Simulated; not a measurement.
SrGa₄:
```xyz
5
Lattice="-2.2493 2.2493 5.3938 2.2493 -2.2493 5.3938 2.2493 2.2493 -5.3938" Properties=species:S:1:pos:R:3 pbc="T T T"
Sr     0.0000     0.0000     0.0000
Ga     0.0000     0.0000     4.1225
Ga     0.0000     0.0000     6.6651
Ga     0.0000     2.2493     2.6969
Ga     2.2493     0.0000     2.6969
```

Relaxed with PBE. Special points in fractions of this cell's reciprocal vectors: Γ (0.000, 0.000, 0.000); X (0.000, 0.000, 0.500); P (0.250, 0.250, 0.250); N (0.000, 0.500, 0.000); M (0.500, 0.500, -0.500); S (0.293, 0.707, -0.293); S0 (-0.293, 0.293, 0.293); R (-0.087, 0.087, 0.500); G (0.500, 0.500, -0.087).

List the band energies nearest the Fermi level at these points for plane-wave PAW PBE.

In eV from the Fermi level; about four levels below and three above (degenerate sets whole), none deeper than 8.9 eV; points with the same levels are listed once.

| k | below | above |
|---|---|---|
| Γ | -2.92 -2.27 -2.27 -0.02 | 0.55 0.55 1.23 |
| X | -5.93 -3.08 -2.33 -1.72 | 1.06 1.95 2.41 |
| P | -6.02 -2.83 -2.06 -2.06 | 0.14 2.86 2.86 |
| N | -3.91 -1.32 -0.32 -0.18 | 0.09 0.61 0.66 |
| M | -3.24 -2.37 -2.37 -0.06 | 0.10 1.27 1.63 1.63 |
| S | -2.40 -1.58 -1.25 -0.37 | 0.32 0.87 2.09 |
| R | -4.80 -3.36 -2.06 -1.60 | 1.01 1.93 2.61 |

Space group I4/mmm. The workflow started from an entry of the Crystallography Open Database (COD). Its standing as an ambient phase is unchecked. The cell was relaxed with PBE under the symmetry of its start; whether a distortion lowers the energy is not shown. Scalar-relativistic: spin–orbit coupling is off unless named, which matters more the heavier the elements.

Potentials: the later of the program's two PAW sets.
